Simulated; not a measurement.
Problem. Name crystals whose computed values (PBEsol (plane waves, PAW)) fall in these windows: gap (eV) 0.61 to 0.79; Θ_D (K) 200 to 290; B₀ by P(V) fit (GPa) 55 to 70.

Solution. 

| crystal | gap (eV) | Θ_D (K) | B₀ by P(V) fit (GPa) |
|---|---|---|---|
| InP, P4_2/mnm (In on 4g, P on 4f) | 0.71 | 249 | 60.4 |
Others may fit too.

Typed or built starts, not in the databases checked: InP, P4_2/mnm (In on 4g, P on 4f). Not the usual ambient phase: InP, P4_2/mnm (In on 4g, P on 4f). The cell was relaxed under the symmetry of its start. Spin–orbit coupling is left out wherever it is not named.

Potentials: the earlier of the program's two PAW sets. The files were generated under PBE; for other functionals the program regenerates the frozen cores, and for LDA and PBEsol the local potential too.
